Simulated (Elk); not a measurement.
CrRh₃ (Pm-3m): Fourier components of the computed spin density

```yaml
crystal:
  lattice:
    - [3.79055, 0.00000, 0.00000]
    - [0.00000, 3.79055, 0.00000]
    - [0.00000, 0.00000, 3.79055]
  atoms:
    - { symbol: Cr, position: [0.00000, 0.00000, 0.00000] }
    - { symbol: Rh, position: [0.00000, 0.50000, 0.50000] }
    - { symbol: Rh, position: [0.50000, 0.50000, 0.00000] }
    - { symbol: Rh, position: [0.50000, 0.00000, 0.50000] }
```

Geometry: a structure from the Materials Project; nothing is relaxed.

Settings: LDA, 7×7×7 k mesh, Fermi–Dirac smearing of 0.05 eV. Elk is version 11.2.3 with local patches, all-electron APW+lo. Site moments are integrated in spheres about the atoms. Seed fields start moments on Cr1↑, Rh2↓, Rh3↓, Rh4↓.

Site moments (μB): Cr1 1.53, Rh2 -0.17, Rh3 -0.17, Rh4 -0.17. Cell moment 1.13 μB.

F_M is the Fourier component of the spin density over the cell (no orbital part, no thermal factor), F_c that of the electron density; indices refer to the reciprocal vectors of the cell shown.

| h k l | equivalent reflections | sin θ/λ (1/Å) | size of F_M (μB/cell) | size of F_c (e/cell) |
| --- | --- | --- | --- | --- |
| 0 0 0 | 1 | 0.000 | 1.134 | 159.00 |
| -1 0 0 | 6 | 0.132 | 1.479 | 19.51 |
| 0 -1 1 | 12 | 0.187 | 1.175 | 18.29 |
| -1 -1 1 | 8 | 0.228 | 0.648 | 119.51 |
| -2 0 0 | 6 | 0.264 | 0.573 | 112.76 |
| 1 0 2 | 24 | 0.295 | ? | 15.92 |
| 1 1 2 | 24 | 0.323 | ? | 15.36 |
| 0 -2 2 | 12 | 0.373 | 0.319 | 95.22 |
| -1 -2 2 | 24 | 0.396 | 0.303 | 14.21 |
| 0 -3 0 | 6 | 0.396 | 0.349 | ? |
| -3 0 1 | 24 | 0.417 | 0.305 | 13.99 |
| -3 -1 -1 | 24 | 0.437 | 0.246 | 86.90 |
| 2 -2 2 | 8 | 0.457 | 0.184 | 84.59 |
| 2 3 0 | 24 | 0.476 | 0.197 | 13.29 |
| -1 2 3 | 48 | 0.494 | 0.170 | 13.10 |
| 0 4 0 | 6 | 0.528 | 0.185 | 77.54 |
| -2 2 3 | 24 | 0.544 | 0.094 | 12.56 |
| 4 0 1 | 24 | 0.544 | 0.155 | 12.63 |

Task: What belongs in the row "0 -3 0", column "size of F_c (e/cell)"?

Result: 14.24.

Task: What belongs in the row "1 0 2", column "size of F_M (μB/cell)"?

Result: 0.655.

Task: What belongs in the row "1 1 2", column "size of F_M (μB/cell)"?

Result: 0.534.

Elk makes no search for lower states. None of this fixes the real material's magnetic order: only patterns that fit the cell were computed, at zero temperature, with a functional that can overstate moments.

The Elk run behind this (4 atoms in its input) took 93 s on 2 threads of Arm Neoverse V2. Launch command: `OMP_NUM_THREADS=2 elk`. The host was shared with other jobs.
